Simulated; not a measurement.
## ZrHg: stiffness from a series of strains

```
CELL_PARAMETERS angstrom
3.14700 0.00000 0.00000
0.00000 3.14700 0.00000
0.00000 0.00000 4.17000
ATOMIC_POSITIONS crystal
Zr 0.50000 0.50000 0.50000
Hg 0.00000 0.00000 0.00000
```

Atom numbers follow the list: Zr1, Hg2.

The cell is COD entry 1522699, as deposited and not checked against the literature; nothing was relaxed.

Spin–orbit coupling is left out, though it moves levels of the heavy atoms by tenths of an eV or more.

All numbers below come from DFT, PBEsol, all-electron LAPW, scalar-relativistic.

Numerical set-up: a Γ-centred 13×13×10 k mesh, Fermi–Dirac smearing of 0.03 eV, basis error target 0.5 meV/atom, no spin polarisation.

The strain is applied along the Cartesian axes of the cell as listed (the other components stay zero). Fractional coordinates are held (clamped ions).

σ is the change of stress from the unstrained cell, whose pressure is -0.63 GPa (positive in compression); in σ tension is positive, so slopes are stress–strain coefficients at that pressure. In a metal the k mesh adds noise.

Only quantities that a quadratic follows smoothly over the whole series are listed; rougher ones are left out.

```
εxx = εyy  σzz (GPa)  σxx (GPa)
  -0.0200      -4.60      -5.00
   0.0000       0.00       0.00
   0.0100       2.14       2.06
   0.0200       4.10       3.91
```

(1) Fit the series and read off the stiffness at zero strain.

(2) One run, at εxx = εyy = -0.0100, is withheld. Predict its row.

Answers

(1) Least-squares fits y = p0 + p1 x + p2 x² to the rows give σzz (GPa): p1 = 218, p2 = -650; σxx (GPa): p1 = 223, p2 = -1300. So C13 + C23 = 218 GPa and C11 + C12 = 223 GPa, for these axes.

(2) The fits give -2.23, -2.37; the run gave -2.24, -2.34.

Cost: 5 timed runs behind this (inputs of 2 atoms) took 44 to 81 s of wall time each (median 55 s), on one thread of Intel Xeon Platinum 8259CL (Skylake/Cascade Lake) or Intel Xeon Platinum 8488C (Sapphire Rapids). Launch command: `dft run input.yaml --threads 1 --pin off --max-ram 3072MiB --backend cpu --events-out ev --progress --plain --runs-dir out`. The hosts were shared, and the program was a development build.
